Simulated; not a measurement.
What a change of settings does to a run on ThSiAu

The geometry is COD entry 1510298, unchecked; take it as a test cell. The listed cell was then made from it by scaling, straining or moving an atom.

First run: DFT, r2SCAN, PAW with the program's default frozen-core files, scalar-relativistic.

Command: `dft run input.yaml --threads 1 --pin off --max-ram 3072MiB --backend cpu --events-out ev --progress --plain --runs-dir out` The run took about 75 s on 1 thread of a shared machine.

```yaml
crystal:
  lattice:
    - [4.3160590603, 0.0, 0.0]
    - [-2.1580295301, 3.7378167904, 0.0]
    - [0.0, 0.0, 4.2187957575]
  atoms:
    - { symbol: Th, position: [0.0, 0.0, 0.0] }
    - { symbol: Si, position: [0.3333333333, 0.6666666667, 0.5] }
    - { symbol: Au, position: [0.6666666667, 0.3333333333, 0.5] }
kpoints:
  mp_grid: { grid: [9, 9, 8] }
scf:
  occupations: { method: fermi_dirac, width: 0.05 }
hamiltonian:
  xc: r2scan
  pseudopotentials: { kind: paw }
output:
  forces: true
  stress: true
  efg: { contact_densities: true }
relax:
  f_tol: 0.005
  max_steps: 80
  cell: {}
```

Result: converged; relaxed volume 22.282 Å³/atom; 34 SCF iterations in all.

Spin–orbit coupling is left out, though it moves levels of the heavy atoms by tenths of an eV or more.

The input is then changed:

```diff
@@ -11,8 +11,9 @@
   mp_grid: { grid: [9, 9, 8] }
 scf:
-  occupations: { method: fermi_dirac, width: 0.05 }
+  occupations: { method: cold, width: 0.15 }
 hamiltonian:
   xc: r2scan
   pseudopotentials: { kind: paw }
+  hubbard: { sites: [{ species: Au, l: d, u_eff: 1.0 }], double_counting: fll }
 output:
   forces: true
```

Predict the outcome of the changed run.

It converged; relaxed volume 22.362 Å³/atom; 35 SCF iterations in all.
